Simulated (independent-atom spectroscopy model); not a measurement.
Calculated for a thin film: kinematic factor at the mean atomic weight, Rutherford cross section in the laboratory frame with L'Ecuyer screening, area = atoms × cross section. Energy loss, isotope splitting and nuclear resonances are left out, resolution is ideal, and atoms about as light as the ion give no peak. Conditions: 2 MeV ⁷Li ions, scattering angle 170°.

Q: Which composition gives this spectrum?

| energy (keV) | relative intensity |
| --- | --- |
| 1340 | 100.0 |
| 1525 | 70.7 |
| 1639 | 78.2 |

In this model the signal per atom, relative to the largest, is 0.284 for the peak at 1340, 0.602 for the peak at 1525, 1.00 for the peak at 1639.

A. Ce₂Ga₁₀Rh
B. CeGaRh
C. Ce₂Ga₉Rh₃
D. Ce₃Ga₂Rh₂

A: C. Assignments: 1340 Ga, 1525 Rh, 1639 Ce. Intensity over signal per atom gives Ga 100.0/0.284 ≈ 350, Rh 70.7/0.602 ≈ 120, Ce 78.2/1.00 ≈ 78, in the ratio 9 : 3 : 2.
